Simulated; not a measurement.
A run. Input:

Input:
```yaml
crystal:
  lattice:
    - [3.9713082422, 0.0, 0.0]
    - [0.0, 3.9713082422, 0.0]
    - [0.0, 0.0, 3.6291051112]
  atoms:
    - { symbol: La, position: [0.5, 0.5, 0.5] }
    - { symbol: Ti, position: [0.0, 0.0, 0.0] }
    - { symbol: O, position: [0.5, 0.0, 0.0] }
    - { symbol: O, position: [0.0, 0.5, 0.0] }
    - { symbol: H, position: [0.0, 0.0, 0.5] }
kpoints:
  mp_grid: { grid: [10, 10, 11] }
hamiltonian:
  xc: pbesol
  pseudopotentials: { paw: { folder: ./paw }, kind: paw }
scf:
  occupations: { method: fermi_dirac, width: 0.1 }
phonons:
  method: dfpt
  response_accuracy: low
  eigenvectors: true
  rigid_motions: translations
```

Output (shortened):

```
Pseudopotential: La, paw, valence charge 11
Pseudopotential: Ti, paw, valence charge 12
Pseudopotential: O, paw, valence charge 6
Pseudopotential: H, paw, valence charge 1
Functional definition: PBEsol
Crystal: 5 atoms, lattice volume = 57.236 Å³
Basis set: ecut = 420 eV, 1085 PW (Γ), exchange–correlation on 54×54×50 points (8 copies of the dense FFT grid, shifted against one another)
Bands: 23, of which v1, the nominal top of the filled ones, is band 18 counted from 1 (17 counted from 0)
Symmetry: 16 space group operations
k-points: 216 of 1100 (irreducible under 8 space group operations)
SCF iter   1: F=—  HF=-9780.810784 eV  |F-HF|=—  |Δ(HF+E_count)|=         —  Δρ=1.16e-1  dr2=7.79e0  ethr=3.10e-3  ⟨swp⟩=4.8  Hψ=40235  notcnv=0
automatic band count: the SCF goes on with 28 bands, as 23 were too few: they end inside the smearing window of the response
preconditioner: auto → Kerker (q_TF=auto, 2.525 Å⁻¹)
SCF iter   2: F=—  HF=-9779.579341 eV  |F-HF|=—  |Δ(HF+E_count)|=    1.23e0  Δρ=4.04e-2  dr2=1.35e0  ethr=3.10e-3  ⟨swp⟩=2.3  Hψ=12479  notcnv=0
SCF iter   3: F=—  HF=-9779.312026 eV  |F-HF|=—  |Δ(HF+E_count)|=   2.67e-1  Δρ=1.30e-2  dr2=1.80e-1  ethr=3.10e-3  ⟨swp⟩=2.0  Hψ=9756  notcnv=0
SCF iter   4: F=—  HF=-9779.255887 eV  |F-HF|=—  |Δ(HF+E_count)|=   5.61e-2  Δρ=3.38e-3  dr2=7.76e-3  ethr=5.01e-4  ⟨swp⟩=2.5  Hψ=10502  notcnv=0
SCF iter   5: F=—  HF=-9779.254729 eV  |F-HF|=—  |Δ(HF+E_count)|=   1.16e-3  Δρ=8.34e-4  dr2=5.08e-4  ethr=2.15e-5  ⟨swp⟩=2.3  Hψ=9959  notcnv=0
SCF iter   6: F=—  HF=-9779.254656 eV  |F-HF|=—  |Δ(HF+E_count)|=   7.31e-5  Δρ=1.97e-4  dr2=2.84e-5  ethr=1.41e-6  ⟨swp⟩=2.3  Hψ=8951  notcnv=0
SCF iter   7: F=—  HF=-9779.254652 eV  |F-HF|=—  |Δ(HF+E_count)|=   3.11e-6  Δρ=7.47e-5  dr2=4.35e-6  ethr=7.89e-8  ⟨swp⟩=2.4  Hψ=9974  notcnv=0
SCF iter   8: F=—  HF=-9779.254653 eV  |F-HF|=—  |Δ(HF+E_count)|=   2.14e-7  Δρ=1.58e-5  dr2=2.27e-7  ethr=1.21e-8  ⟨swp⟩=2.4  Hψ=8354  notcnv=0
SCF iter  12: F=-9779.254652 eV  HF=-9779.254652 eV  |F-HF|=1.82e-12  |Δ(HF+E_count)|=    0.00e0  Δρ=7.16e-8  dr2=2.77e-12  ethr=1.00e-12  ⟨swp⟩=5.1  Hψ=22865  notcnv=0
SCF 1 converged in 12 iterations: F = -9779.254652 eV  dr2 = 2.77e-12
DFPT response loops at Γ: preconditioner auto → Kerker (q_TF=auto, 2.525 Å⁻¹) (partly filled bands, converged f_vac=0.000) …
SCF converged after 12 iterations
Free energy (F): -9779.254652 eV
Harris-Foulkes:  -9779.254652 eV  (|F-HF|=1.82e-12)
Internal energy: -9779.158132 eV  (E = F + TS)
E sigma→0 (E₀):  -9779.206392 eV
Entropy (-TS):   -0.096519 eV (-19.304 meV/atom)
Fermi energy:    14.839980 eV
--- Per-component energies (eV) ---
  E_band       = -118.632121
  E_kinetic    = 821.191443
  E_local      = -1820.967261  (includes V_loc(G=0)·N_el)
  E_nonlocal   = 259.003654
  E_hartree    = 722.531940
  E_xc         = -410.069292
  E_vxc        = -486.471016  (∫ρ·V_xc dr)
  E_paw        = -6661.959436  (= ΣΔE_a)
  E_vpaw       = -336.453225  (= ΣTr[D̂ρ^β])
  E_aug_tail   = 0.000431  (compensation charges beyond the density's cutoff)
  E_ewald      = -2689.268607
  E_core_change = 0.378997  (= ΣΔE_core)
  E_smearing   = -0.096519  (= −TS)
  E_closure    = 0.000000  (closes the sum)
  Σ components = -9779.254652   (vs F -9779.254652, Δ=0.00e0)
  [band-id]    e_kinetic+e_local+e_nonlocal+2·e_hartree+e_vxc+e_vpaw+e_augmentation_tail = -118.632096   (vs E_band -118.632121, Δ=2.50e-5)
--- Band table (eV; the first three rows and the last of 216) ---
  k-point 0: bands = ["-42.4557", "-19.0158", "-19.0158", "-18.7650", "-18.6319", "-5.6761", "-5.1868", "-2.2654", "-2.2654", "-2.0997", "7.5726", "8.9596", "8.9596", "9.6798", "9.6842", "10.4028", "10.4028", "14.0353", "14.6545", "14.7051", "14.7051", …
  k-point 1: bands = ["-42.4554", "-19.0154", "-19.0154", "-18.7854", "-18.6067", "-5.7617", "-5.1797", "-2.2491", "-2.2491", "-2.0440", "7.5746", "8.8697", "8.8697", "9.5486", "9.7262", "10.3815", "10.3815", "14.0625", "14.6885", "14.6885", "14.8667", …
  k-point 2: bands = ["-42.4546", "-19.0143", "-19.0143", "-18.8248", "-18.5546", "-5.9798", "-5.1608", "-2.2046", "-2.2046", "-1.9038", "7.5273", "8.6254", "8.6254", "9.2302", "9.9397", "10.3484", "10.3484", "14.1372", "14.6058", "14.6058", "15.3935", …
  k-point 215: bands = ["-42.4496", "-19.0938", "-19.0938", "-18.8322", "-18.4195", "-4.8815", "-4.8815", "-3.1746", "-2.6091", "-2.6091", "7.0629", "7.8284", "8.5492", "9.0935", "9.2034", "9.2034", "10.5962", "15.6897", "15.8099", "15.8099", "16.0945", …
--- Phonons (Γ-DFPT): 9 representative perturbations + reference, on 216 of 1100 k-points (Σ response iterations 27) ---
  ASR residual: 1.400e-3 → 0.000e0 eV/Å²; symmetrization residual: 3.978e-6 eV/Å²
  ASR residual per site (eV/Å²): 1.29e-4 1.40e-3 3.31e-4 3.31e-4 3.19e-5
  Γ frequencies (cm⁻¹): 0.00 0.00 0.00 95.96 95.96 128.07 256.38 267.10 267.10 337.75 337.75 351.27 599.30 599.30 1799.20
  non-analytic LO–TO correction: not included (Born effective charges unavailable; polar crystals: no LO–TO splitting at Γ)
```

Cost: about 4 core-minutes (a rough figure) on shared cores.

Space group P4/mmm. The start of the workflow was typed in or built on a structure type; neither database checked (COD, Materials Project) lists it. Whether it is the stable phase at ambient conditions was not checked. The cell was relaxed with PBEsol under the symmetry of its start; its stability against distortions is not shown here. No spin polarisation was allowed. Without spin polarisation and U, an open-shell compound can come out a false metal. As this level gives no gap, phonon frequencies hold no LO–TO term and depend on the k-mesh and smearing (Fermi–Dirac, 0.1 eV here). Scalar-relativistic: spin–orbit coupling is off unless named, which matters more the heavier the elements.

Potentials: the earlier of the program's two PAW sets. The files were generated under PBE; for other functionals the program regenerates the frozen cores, and for LDA and PBEsol the local potential too.

The program is a plane-wave DFT code.
